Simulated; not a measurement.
## DyAgB₄F₁₆: from a guess to a relaxed structure

Method: DFT PBE, scalar-relativistic, plane waves, PAW, and for the lanthanide a 4f-in-core norm-conserving potential. Cutoff 630 eV, Gaussian smearing, Γ-centred meshes. Cell and atoms relax first on a coarse mesh, the cell is then made exact in the group found at 0.06 to 0.08 Å, and last on a converged mesh; the steps can't lower the symmetry of their start. No spin polarisation.

The cell of DyAgB₄F₁₆ is invented: rigid BF4 groups on the sites of single ions; species swapped into a database cell of HfTiSe4 (P1, No. 1). Its size is a rough estimate.

```xyz
22
Lattice="4.5451 0.0000 0.0000 0.0000 7.8358 0.0000 0.0000 -0.0084 7.8577" Properties=species:S:1:pos:R:3 pbc="T T T"
Dy    2.2726   -0.0042    3.9288
Ag    0.0000    0.0000    0.0000
B     0.0000    5.9131    5.3067
B     2.2726    5.9675    1.2372
B     2.2726    1.8599    6.6204
B     0.0000    1.9143    2.5509
F     1.3790    5.8585    5.0717
F     4.1996    7.1910    5.7622
F     4.1988    4.9631    6.2750
F     3.8579    5.6398    4.1180
F     2.0703    4.5925    1.4055
F     3.4561    6.3474    1.8815
F     2.3695    6.2529    7.7295
F     1.1944    6.6689    1.7902
F     1.2939    2.6333    7.2561
F     1.9004    0.5108    6.6609
F     2.3982    2.2695    5.2876
F     3.4978    2.0258    7.2771
F     0.4193    2.7963    3.5540
F     1.1134    1.4586    1.8349
F     3.6709    2.5777    1.6817
F     3.8867    0.8245    3.1331
```

The zero of energy is the elements' standard structures at the same level (F₂ as a molecule); no fitted shifts are applied.

Question: What does it relax into?

Answer: The symmetry stays P1 (No. 1). The volume per atom grows by 25.1 %, from 12.7 to 15.9 Å³. The shortest distance goes from 1.40 Å (B–F) to 1.35 Å (B–F). The end is written in a standard setting, so origin, axes and order of atoms can differ from the start's. Conventional cell: a = 5.407 Å, b = 6.886 Å, c = 9.515 Å, α = 81.6°, β = 87.3°, γ = 90.0°. Dy has 8 F at 2.18–2.41 Å and 2 B at 2.99–3.01 Å; around Ag lie 5 F at 2.42–2.58 Å; B on its first site is surrounded by 1 F at 1.35 Å, 3 F at 1.44–1.45 Å and 1 Dy at 3.01 Å; around B on its second site lie 3 F at 1.35–1.40 Å and 1 F at 1.53 Å; around F on its first site lie 1 B at 1.44 Å, 3 F at 2.31–2.34 Å and 1 Dy at 2.34 Å; 17 more sites not described.

```yaml
crystal:
  lattice:
    - [5.40673, 0.00000, 0.00000]
    - [0.00332, 6.88568, 0.00000]
    - [0.45482, 1.39517, 9.40099]
  atoms:
    - { symbol: Dy, position: [0.51876, 0.02601, 0.47270] }
    - { symbol: Ag, position: [0.00334, 0.96545, 0.98680] }
    - { symbol: B, position: [0.98036, 0.21316, 0.32146] }
    - { symbol: B, position: [0.55217, 0.22849, 0.80016] }
    - { symbol: B, position: [0.47398, 0.81387, 0.22278] }
    - { symbol: B, position: [0.99488, 0.73873, 0.66198] }
    - { symbol: F, position: [0.19569, 0.23871, 0.40012] }
    - { symbol: F, position: [0.91762, 0.00599, 0.35036] }
    - { symbol: F, position: [0.01495, 0.27844, 0.18119] }
    - { symbol: F, position: [0.77036, 0.30014, 0.38694] }
    - { symbol: F, position: [0.47823, 0.41252, 0.81513] }
    - { symbol: F, position: [0.80772, 0.19836, 0.81153] }
    - { symbol: F, position: [0.42117, 0.07882, 0.88957] }
    - { symbol: F, position: [0.49976, 0.19637, 0.64894] }
    - { symbol: F, position: [0.25564, 0.75549, 0.17357] }
    - { symbol: F, position: [0.46753, 0.02609, 0.22951] }
    - { symbol: F, position: [0.49291, 0.73801, 0.37387] }
    - { symbol: F, position: [0.68141, 0.76736, 0.14591] }
    - { symbol: F, position: [0.00495, 0.57372, 0.60172] }
    - { symbol: F, position: [0.19797, 0.87532, 0.59835] }
    - { symbol: F, position: [0.00421, 0.71931, 0.80673] }
    - { symbol: F, position: [0.76638, 0.84964, 0.62067] }
```

Question: How does it come out in energy, and is it a metal?

Answer:

* Energy over the elements: −2.916 eV/atom
* Gap on the 4×4×4 mesh of the 22-atom cell: 4.16 eV

It lies below the elements, which doesn't yet make it stable against other compounds or structures.

The last run used Gaussian smearing of 0.02 eV. No dispersion correction is applied, so the spacing and binding between layers, chains or molecules are poorly described. Kohn–Sham gaps at this level usually fall short of measured ones. A later test with randomly moved atoms came back to the same energy, though modes that don't fit the test's cell weren't probed.

The lanthanide is trivalent by construction, without f bands, f moments or other valences. The reference runs of the other elements, and any phases without the lanthanide, used 420 eV, which shifts energies against them by under 10 meV/atom. The lanthanide's reference is the lowest of its hcp, dhcp and fcc cells.

Run times: 3 of the runs behind this (inputs of 22 atoms; 1 unconverged or failed) lasted 9.9 to 56 min of wall time each, on one thread of Intel Xeon 6975P-C (Granite Rapids). Launch command: `dft run input.yaml --threads 1 --pin off --max-ram 2816MiB --backend cpu --events-out ev --progress --plain --runs-dir out`. The hosts were shared, and the program was a development build.
